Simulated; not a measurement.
AlB2 (space group P6/mmm)

```xyz
3
Lattice="3.0077 0.0000 0.0000 -1.5039 2.6047 0.0000 0.0000 0.0000 3.2893" Properties=species:S:1:pos:R:3 pbc="T T T"
Al     0.0000     0.0000     0.0000
B      1.5039     0.8682     1.6447
B      0.0000     1.7365     1.6447
```

The slice is a (1 -1 0 0) plane (indices of the conventional cell) through the point (0.667, 0.333, 0.500) (fractional), spanned by u = [110] and v = [001] in vectors of this cell: u (3.01 Å) and v (3.29 Å, at 90° to u). It covers one period; positions are fractions (u, v).

Level of theory: PBE (plane waves to 420 eV, PAW, scalar-relativistic). k mesh 18×18×14. Inside the PAW spheres the values are not all-electron values, and peaks at nuclei hang on which shells count as valence. AlB2 was relaxed with its symmetry unable to fall. The PAW data are the program's earlier set.

### Question
Sketch the electrostatic potential energy of an electron, from the cell's mean on this plane as a map.

### Answer
```
|xxxxxxx0134444444444310xxxxxx|
|xxxxxxx0244544444454420xxxxxx|
|xxxxxxx0345555445555430xxxxxx|
|xxxxxx024566555555665420xxxxx|
|xxxxx01456666555566665410xxxx|
|xxxx0135666665555666665310xxx|
|00002456676665555666766542000|
|22344567766554444556677654432|
|55566777765543333455677776655|
|77777777654322112234567777777|
|88888876543200000023456788888|
|99988876532000000002356788899|
|99998765420000000000245678999|
|99998765310000000000135678999|
|99998764300000000000034678999|
|99998764300000000000034678999|
|99998764300000000000034678999|
|99998765310000000000135678999|
|99998765420000000000245678999|
|99988876532000000002356788899|
|88888876543200000023456788888|
|77777777654322112234567777777|
|55566777765543333455677776655|
|22344567766554444556677654432|
|00002456676665555666766542000|
|xxxx0135666665555666665310xxx|
|xxxxx01456666555566665410xxxx|
|xxxxxx024566555555665420xxxxx|
|xxxxxxx0345555445555430xxxxxx|
|xxxxxxx0244544444454420xxxxxx|
|xxxxxxx0134444444444310xxxxxx|
|xxxxxxx0134444334444310xxxxxx|
```
Scale: ten equal steps from 0.00 (start of '0') to 8.30 (end of '9'), in the order '0123456789'. Values: electrostatic potential energy of an electron, from the cell's mean, in eV. The map has 29 points along u (one character each, u = 0 at the left) and 32 along v (v = 0 in the bottom row). Points within 0.7 Å of a nucleus are blanked (x), as the pseudised field means little there. Values under 0 eV are set to 0. The zero, the cell's mean, hangs on the PAW cores.
